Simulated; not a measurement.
The relaxed structure here is a generated cell of InAs: the first start was made by placing the elements on the sites of a structure type, and the end was not matched to a known phase here, so it may be hypothetical. Known forms of InAs include space group No. 216.

A relaxed structure of InAs. All values below come from PBEsol (plane waves to 420 eV, PAW, scalar-relativistic).

```cif
data_As4In4
_chemical_formula_sum 'In4 As4'
_space_group_name_H-M_alt 'P 1'
_space_group_IT_number 1
_cell_length_a 5.49881
_cell_length_b 5.49881
_cell_length_c 7.61755
_cell_angle_alpha 90.000
_cell_angle_beta 90.000
_cell_angle_gamma 90.000
loop_
_space_group_symop_operation_xyz
  'x, y, z'
loop_
_atom_site_label
_atom_site_type_symbol
_atom_site_fract_x
_atom_site_fract_y
_atom_site_fract_z
_atom_site_occupancy
In1 In 0.75000 0.75000 0.25000 1
In2 In 0.25000 0.25000 0.25000 1
In3 In 0.25000 0.75000 0.75000 1
In4 In 0.75000 0.25000 0.75000 1
As1 As 0.00000 0.50000 0.46994 1
As2 As 0.50000 0.00000 0.53006 1
As3 As 0.00000 0.50000 0.96994 1
As4 As 0.50000 0.00000 0.03006 1
```

### Question
Find the space group and the Wyckoff positions (tolerance 0.01 Å).

### Answer
Space group P4₂/ncm, origin choice 1 (No. 138); a = 5.4988 Å, b = 5.4988 Å, c = 7.6176 Å, α = 90.00°, β = 90.00°, γ = 90.00°

```json
[
 {"atom": "In", "site": "4c", "symmetry": "..2/m", "x": "0.2500", "y": "0.2500", "z": "0.2500"},
 {"atom": "As", "site": "4e", "symmetry": "2.mm", "x": "0.5000", "y": "0.0000", "z": "0.0301"}
]
```

### Question
Give the shortest distances between elements (the closest pairs, up to four, under 3.6 Å).

### Answer
As–In 2.57 Å.

```json
{
 "volume_per_atom": "28.79 Å³",
 "band_gap": "no gap (metallic)",
 "Density of states at the Fermi level": "about 0.14 states/eV/atom (0.05 eV Fermi–Dirac broadening, 9×9×6 k-mesh)"
}
```

No spin polarisation in the result.

The run could not lose the symmetry of its start, so the end can be a saddle point.

It was reached from a disturbed copy of a P4₂/mmc (No. 131) cell, against which it lies -0.01 eV/atom.
